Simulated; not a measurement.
Cs2AgBiBr6 in space group Fm-3m (No. 225; Cs on 8c, Ag on 4b, Bi on 4a, Br on 24e) at seven volumes, r²SCAN (plane waves, PAW), atoms relaxed at each in a fixed cubic cell. One row is withheld.

| V (Å³/atom) | P (GPa) | gap on the k-mesh (eV) |
|---|---|---|
| 33.214 | 3.03 | 1.49 |
| 34.309 | 1.82 | 1.55 |
| 35.404 | 0.82 | 1.61 |
| 36.499 | 0.00 | 1.67 |
| 37.594 | -0.66 | 1.73 |
| 38.689 | -1.22 | 1.78 |
| 39.784 | ? | ? |

Task: Fit the shown pressures and predict the withheld one.

Result: P = (3/2)B₀(x^(7/2) − x^(5/2))[1 + (3/4)(B′ − 4)(x − 1)] with x = (V₀/V)^(2/3). Least squares on the six rows gives V₀ = 36.505 Å³/atom, B₀ = 24.6 GPa, B′ = 5.59. At V = 39.784, x = 0.9443 and P = -1.66 GPa. The run itself gave -1.65 GPa.

Task: Do the same for the gap.

Result: A parabola in y = ln(V/V₀) gives E_g = 1.67 + (1.9)y + (0)y² eV; at y = 0.0860 the unrounded coefficients give 1.84 eV. The run gave 1.83 eV.

Symmetry was held in the r²SCAN relaxation. The run is not spin-polarised. Scalar-relativistic: spin–orbit coupling is off unless named, which matters more the heavier the elements.

Potentials: the later of the program's two PAW sets.
